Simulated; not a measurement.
Phonons of a relaxed structure of TePb by density-functional perturbation theory (low response-accuracy setting, no LO–TO term) at Γ and zone-boundary points with q components 0 or ½ of the primitive reciprocal vectors. These are r2SCAN (plane waves to 500 eV, PAW, scalar-relativistic) values and carry that method's errors. Γ-centred k-mesh 10×10×10, Fermi–Dirac smearing 0.05 eV. The values are rounded to 5 cm⁻¹; in metals and narrow-gap cells they move by 10 % and more with mesh and smearing.

```yaml
crystal:
  lattice:
    - [0.00000, 3.26711, 3.26711]
    - [3.26711, 0.00000, 3.26711]
    - [3.26711, 3.26711, 0.00000]
  atoms:
    - { symbol: Te, position: [0.00000, 0.00000, 0.00000] }
    - { symbol: Pb, position: [0.50000, 0.50000, 0.50000] }
```

Space group Fm-3m (No. 225), rock salt type.

### Question
Is this structure dynamically stable at those wavevectors?

### Answer
No instability shows at these points (nothing beyond 15i cm⁻¹, the threshold used here). Other wavevectors were not sampled, so this does not prove stability.

### Question
Give the phonon wavenumbers.

### Answer
```json
[
 {"q": "Γ", "wavenumbers (cm⁻¹; i marks imaginary)": "0 (×3), 20 (×3)"},
 {"q": "L (½, 0, 0)", "wavenumbers (cm⁻¹; i marks imaginary)": "50 (×2), 90, 95 (×2), 105"},
 {"q": "X (½, ½, 0)", "wavenumbers (cm⁻¹; i marks imaginary)": "25 (×2), 35, 60 (×2), 70"}
]
```

No spin polarisation in the result.
